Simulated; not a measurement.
Te$_{3}$As$_{2}$:
```cif
data_As4Te6
_chemical_formula_sum 'Te6 As4'
_space_group_name_H-M_alt 'P 1'
_space_group_IT_number 1
_cell_length_a 7.25817
_cell_length_b 7.25817
_cell_length_c 9.64801
_cell_angle_alpha 83.852
_cell_angle_beta 96.148
_cell_angle_gamma 147.948
loop_
_space_group_symop_operation_xyz
  'x, y, z'
loop_
_atom_site_label
_atom_site_type_symbol
_atom_site_fract_x
_atom_site_fract_y
_atom_site_fract_z
_atom_site_occupancy
Te1 Te 0.02704 0.97296 0.28381 1
Te2 Te 0.97296 0.02704 0.71619 1
Te3 Te 0.78187 0.21813 0.34172 1
Te4 Te 0.21813 0.78187 0.65828 1
Te5 Te 0.37782 0.62218 0.03959 1
Te6 Te 0.62218 0.37782 0.96041 1
As1 As 0.61355 0.38645 0.44805 1
As2 As 0.38645 0.61355 0.55195 1
As3 As 0.19988 0.80012 0.14150 1
As4 As 0.80012 0.19988 0.85850 1
```

Relaxed with LDA.

Question: Decompose the optical modes at the zone centre into irreducible representations, and say which are infrared and Raman allowed.

Answer: Point group 2/m: Γ_opt = 10Ag + 4Au + 5Bg + 8Bu. Infrared: Au, Bu. Raman: Ag, Bg.

Question: Assign frequencies (DFPT, the unnamed program at the LDA level (PAW); without the LO–TO term).

Answer: Bu 48, Ag 48, Bg 53, Ag 54, Au 64, Bg 68, Ag 72, Bu 79, Bu 86, Au 87, Ag 91, Bu 104, Au 106, Bg 107, Ag 108, Bg 116, Ag 122, Ag 127, Bu 132, Bg 134, Au 139, Ag 167, Bu 172, Ag 178, Bu 185, Ag 188, Bu 191 cm⁻¹.

Subscripts of B labels follow the axes of the standard setting.

Space group C2/m. The first step of the workflow began from a Materials Project structure, measured or hypothetical; the Crystallography Open Database files this formula in space group No. 12, but the cells were not matched. Its standing as an ambient phase is unchecked. The LDA relaxation kept the symmetry of its start; whether a distortion lowers the energy is not shown. A crystal of weakly bound chains computed without a dispersion correction: the cell and the soft elastic constants depend strongly on that. Scalar-relativistic: spin–orbit coupling is off unless named, which matters more the heavier the elements.

Potentials: the later of the program's two PAW sets.
